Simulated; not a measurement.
Formation energy of Th2CN

The computed numbers are results of PBEsol, scalar-relativistic (no spin polarisation) in a plane-wave PAW code at 420 eV, 10×10×10 k-mesh, Gaussian smearing of 0.05 eV. The datasets are the program's generated set soft_2.

The chain of runs began from a structure of the Materials Project database, expanded in volume; all values here are this work's own. Such entries can be computed or ordered models and not known phases.

The structure is trigonal, space group R-3m (No. 166). The conventional cell has a = 3.712 Å, b = 3.712 Å, c = 18.008 Å, α = 90.00°, β = 90.00°, γ = 120.00°. C (site symmetry -3m) is surrounded by 6 Th at 2.62 Å. N (site symmetry -3m) has 6 Th at 2.61 Å as nearest neighbours. Around Th (site symmetry 3m) lie 3 N at 2.61 Å and 3 C at 2.62 Å. (Neighbours are counted to 15 % beyond the shortest distance.)

The elements were computed in their standard states (gases as isolated molecules) with the same datasets, cutoff and functional (metals past bismuth relaxed, though not below 94.5 % of their measured volumes, the rest of the way estimated from pressure and bulk modulus). Total energies depend on the potentials used, so only differences within one code and one set of settings carry meaning.

Energy of the relaxed cell (4 atoms, smearing extrapolated to zero): -26741.342 eV. Elements, in eV/atom: C -246.691, N -378.472, Th -13056.138.

Task: What is the formation energy?

Result: [-26741.342 − (1 × -246.691 + 1 × -378.472 + 2 × -13056.138)] / 4 = -0.98 eV/atom, or -94 kJ per mole of atoms.

The value is for 0 K, without zero-point energy and without any correction for the binding of gas molecules. The functional's error in the binding of N₂ enters directly. A negative value shows stability against the elements alone, not against other compounds or structures.

The calculation's cell holds 33 valence electrons, an odd number. Without magnetic order each band takes two, so one stays part-filled and the crystal must be a metal. (Only strong correlation, outside this picture, could make a Mott insulator of it.)

For elements this heavy, spin–orbit coupling would shift levels and gaps; it isn't included here. Spin polarisation wasn't tried.

Cost: a run of the PBEsol single point behind this (4 atoms in its input) took 24 s of wall time on 4 threads (processor not recorded). Launch command: `dft run input.yaml --threads 4 --pin off --max-ram 4096MiB --backend cpu --events-out ev --progress --plain --runs-dir out`. The program was a development build.
